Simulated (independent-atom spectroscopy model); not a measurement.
Simulated for a thin foil from relativistic binary-encounter-Bethe cross sections with tabulated yields, Coster-Kronig feeding and branching; no absorption or detector response. Only a fixed set of main lines is modelled (Kα, Kβ; from Sc Lℓ, Lη, Lα, Lβ1-4,6,15, Lγ1-3; from Gd Mα and Mβ, which are rough), and Siegbahn partners within 80 eV are merged at their weighted mean. Lines under 0.5 % are left out. Conditions: 60 keV beam, spectrum up to 20 keV.

Q: Which composition gives this spectrum?

```tsv
energy (keV)	relative intensity
0.395	2.7
0.401	0.96
0.452	6.6
0.458	2.5
0.529	0.91
0.677	100.0
1.041	39.7
4.509	24.6
4.932	3.2
```

In this model the signal per atom, relative to the largest, is 1.00 for the peak at 4.509, 0.678 for the peak at 0.677, 0.807 for the peak at 1.041.

A. Na₂TiF₆
B. NaTiF₄
C. NaTi₃F₁₀
D. Na₃TiF₈

A: A. Assignments: 0.395 Ti Lℓ, 0.401 Ti Lη, 0.452 Ti Lα1,2, 0.458 Ti Lβ1, 0.529 Ti Lβ3,4, 0.677 F Kα1,2, 1.041 Na Kα1,2, 4.509 Ti Kα1,2, 4.932 Ti Kβ1,3. Intensity over signal per atom gives Ti 24.6/1.00 ≈ 25, F 100.0/0.678 ≈ 150, Na 39.7/0.807 ≈ 49, in the ratio 1 : 6 : 2.
